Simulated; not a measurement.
Molecular dynamics of ThSiGe

The computed numbers are results of PBE, scalar-relativistic (no spin polarisation) in a plane-wave PAW code at 420 eV, Γ-centred 4×4×4 mesh, 0.05 eV Gaussian smearing. The datasets are the program's generated set soft_2.

The chain of runs began from a structure of the Materials Project database, expanded in volume; all values here are this work's own. Such entries can be computed or ordered models and not known phases.

A 1×1×2 supercell of the relaxed crystal (12 atoms) starts from its ideal positions with Maxwell–Boltzmann velocities for 300 K; NVT with a Langevin thermostat, time step 1.5 fs.

```yaml
crystal:
  lattice:
    - [-2.0643869408, 2.0643869408, 7.6900404114]
    - [2.0643869408, -2.0643869408, 7.6900404114]
    - [4.1287738816, 4.1287738816, -15.3800808228]
  atoms:
    - { symbol: Ge, position: [0.6646238589, 0.6646238589, 0.0] }
    - { symbol: Ge, position: [0.4146238589, 0.9146238589, 0.25] }
    - { symbol: Si, position: [0.5011379744, 0.5011379744, 0.0] }
    - { symbol: Si, position: [0.2511379744, 0.7511379744, 0.25] }
    - { symbol: Th, position: [0.0812381667, 0.0812381667, 0.0] }
    - { symbol: Th, position: [0.8312381667, 0.3312381667, 0.25] }
    - { symbol: Ge, position: [0.6646238589, 0.6646238589, 0.5] }
    - { symbol: Ge, position: [0.4146238589, 0.9146238589, 0.75] }
    - { symbol: Si, position: [0.5011379744, 0.5011379744, 0.5] }
    - { symbol: Si, position: [0.2511379744, 0.7511379744, 0.75] }
    - { symbol: Th, position: [0.0812381667, 0.0812381667, 0.5] }
    - { symbol: Th, position: [0.8312381667, 0.3312381667, 0.75] }
basis:
  ecutwfc: 420
  ecutrho_ratio: 4
kpoints:
  mp_grid: { grid: [4, 4, 4] }
hamiltonian:
  xc: pbe
scf:
  occupations: { method: gaussian, width: 0.05 }
output:
  forces: true
  stress: true
  eigenvalues: true
md:
  timestep: 1.5
  n_steps: 30
  ensemble: nvt_langevin
  temperature: 300
  initial_velocities: maxwell_boltzmann
  seed: 447552
```

Launched as:
```sh
dft run input.yaml --threads 8 --pin off --max-ram 12288MiB --backend cpu --events-out ev --progress --plain --runs-dir out
```

Task: How do temperature, potential energy and pressure develop over the first steps?

Result: Kinetic energy flows into the lattice: the temperature goes from 275 K to a minimum of 104 K at 34.5 fs and stands at 166 K after 45 fs, with the potential energy 23 meV/atom over the start. Starting from the bottom of their wells, the modes swing together and trade kinetic for potential energy, and the thermostat adds or takes energy besides: kinetic plus potential energy has changed by 9 meV/atom at the last step. On so few atoms its random kicks make the temperature jump from step to step. The run is far too short for thermal averages. The temperature counts 3N degrees of freedom, and the pressure holds the kinetic part.

```
t (fs)  T (K)  E_pot − E_pot(0) (meV/atom)  P (GPa)  rms shift (Å)
   0.0    275                          0.0    -0.05          0.000
   1.5    249                          0.1    -0.07          0.005
   3.0    266                          0.4    -0.06          0.010
   4.5    275                          0.8    -0.05          0.015
   6.0    283                          1.4    -0.03          0.020
   7.5    252                          2.1    -0.04          0.025
   9.0    256                          2.8    -0.02          0.029
  10.5    236                          3.7    -0.02          0.034
  12.0    254                          4.7     0.01          0.038
  13.5    224                          5.8     0.01          0.043
  15.0    214                          6.9     0.03          0.047
  16.5    188                          8.1     0.04          0.051
  18.0    191                          9.3     0.07          0.054
  19.5    189                         10.4     0.09          0.058
  21.0    183                         11.6     0.11          0.061
  22.5    183                         12.9     0.14          0.064
  24.0    167                         14.2     0.16          0.068
  25.5    177                         15.5     0.19          0.071
  27.0    190                         16.8     0.23          0.074
  28.5    163                         18.0     0.24          0.077
  30.0    149                         19.1     0.25          0.080
  31.5    125                         20.1     0.26          0.083
  33.0    117                         20.9     0.27          0.085
  34.5    104                         21.5     0.28          0.087
  36.0    116                         21.9     0.30          0.089
  37.5    140                         22.3     0.32          0.091
  39.0    145                         22.6     0.33          0.092
  40.5    145                         22.9     0.34          0.094
  42.0    149                         23.0     0.35          0.095
  43.5    153                         22.9     0.35          0.096
  45.0    166                         22.7     0.35          0.097
```

Positions (Å) and forces (eV/Å) at t = 34.5 fs:

```xyz
12
Lattice="-2.064 2.064 7.690 2.064 -2.064 7.690 4.129 4.129 -15.380" Properties=species:S:1:pos:R:3:forces:R:3 pbc="T T T"
Ge    0.029   -0.014   10.192   -0.277   -0.158   -0.008
Ge    2.089    0.034    6.445   -0.319   -0.065   -1.013
Si    0.061   -0.069    7.700   -0.704    0.194   -0.158
Si    2.151   -0.043    3.832   -0.366    0.222    0.302
Th    0.000    0.004    1.231    0.415   -0.281   -0.020
Th   -0.009    2.076    5.050    0.351   -0.227    0.190
Ge    2.179    2.052    2.521   -0.481   -0.090   -0.065
Ge    4.028    2.013   -1.228    0.800    0.270   -0.438
Si    1.998    2.027    0.006    0.435    0.030    0.527
Si    4.259    2.046   -3.842   -0.579    0.150    0.296
Th    2.067    2.013   -6.476    0.282    0.164    0.203
Th    2.067    4.150   -2.614    0.443   -0.212    0.185
```

Run time: 3.2 min on 8 threads of Intel(R) Xeon(R) Platinum 8488C (Sapphire Rapids), on a shared host, peak memory 1.8 GiB.

These numbers lack spin–orbit coupling. The k-mesh is coarse, so small energy differences aren't converged.
